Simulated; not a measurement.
How far is this BiAu3 from the hull?

Theory: DFT PBE, scalar-relativistic, plane waves, PAW. All cells share a 420 eV cutoff and Γ-centred k meshes spaced at most about 0.3 Å⁻¹ (about 0.25 or finer for metals, 2π included). No spin polarisation.

Energies over the elements count from the elements' standard structures at the same level, with no fitted energy shifts.

All energies are static (0 K, no zero-point motion). Spin–orbit coupling, which can matter for Au and Bi, is left out.

The competitors are the elements and 3 reference phases of this chemical system (from databases or known types: Bi3Au, BiAu2, BiAu3), relaxed at the same level; other known phases may be missing.

The candidate was reached from: PmSn3 type (Pm-3m).

```cif
data_structure
_symmetry_space_group_name_H-M 'P 1'
_symmetry_Int_Tables_number 1
_cell_length_a 4.3760
_cell_length_b 4.3760
_cell_length_c 4.3760
_cell_angle_alpha 90.000
_cell_angle_beta 90.000
_cell_angle_gamma 90.000
_cell_volume 83.80
loop_
_atom_site_label
_atom_site_type_symbol
_atom_site_fract_x
_atom_site_fract_y
_atom_site_fract_z
_atom_site_occupancy
Bi1 Bi 0.00000 0.00000 0.00000 1
Au1 Au 0.00000 0.50000 0.50000 1
Au2 Au 0.50000 0.00000 0.50000 1
Au3 Au 0.50000 0.50000 0.00000 1
```

The lowest competing mixture at this composition:

| phase | space group | source | share of atoms | ΔE_f (eV/atom) |
| --- | --- | --- | --- | --- |
| Au | - | element | 0.2500 | -0.0026 |
| BiAu2 | Fd-3m (No. 227) | Materials Project | 0.7500 | -0.056 |

The lowest database cell of Au (-0.0026) lies slightly below the reference, hence the non-zero entry.

Question: What are the hull's energy here, the candidate's formation energy and its margin?

Answer: The hull lies at -0.043 eV/atom, the weighted sum of the last column. The candidate has 0.049 eV/atom, which is 92 meV/atom above it. The candidate matches no cell in the subsets of the Crystallography Open Database and the Materials Project at hand. It is metastable at best. Checks: no imaginary mode at Γ (other wave vectors untested). It has the Cu3Au (L1_2) type.
